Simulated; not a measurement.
**Al3SiNi: balancing the decomposition**

Level of theory: DFT PBE, scalar-relativistic, plane waves, PAW. Settings: cutoff 420 eV, Γ-centred meshes spaced at most about 0.3 Å⁻¹, and about 0.25 Å⁻¹ or finer for metals (2π included), Gaussian smearing. No spin polarisation.

Formation energies are uncorrected and refer to the elements' standard structures at the same level.

Temperature and zero-point effects are left out.

A trial structure of Al3SiNi (reached from: random cell; relaxed: space group P4mm (No. 99), a = 3.784 Å, c = 6.223 Å) has a formation energy of 0.113 eV/atom. At its composition the lowest mixture among the elements and 13 reference phases computed alike (known compounds that weren't computed, and may change it: Si12Ni31) consists of these:

```
       phase             source  ΔE_f (eV/atom)
  Si (solid)            element          -0.001
Al3Ni (Pnma)  Materials Project          -0.406
```

The lowest database cell of Si (-0.001) lies slightly below the reference, hence the non-zero entry.

Question: Write the balanced decomposition and find its energy per atom, per formula unit and per mole of formula units.

Answer: Balancing Al, Si and Ni gives Al3SiNi → Si + Al3Ni. The left side holds 5 atoms, and the products take 1/5 (Si) and 4/5 (Al3Ni) of them. The mixture therefore lies at 1/5 × (-0.001) + 4/5 × (-0.406) = -0.325 eV/atom. The reaction energy is -0.325 − (0.113) = -0.438 eV/atom. Times 5 atoms that is -2.190 eV per Al3SiNi, and times 96.485 it is -211 kJ per mole of Al3SiNi. Decomposition is downhill, so the trial structure is unstable against this mixture.
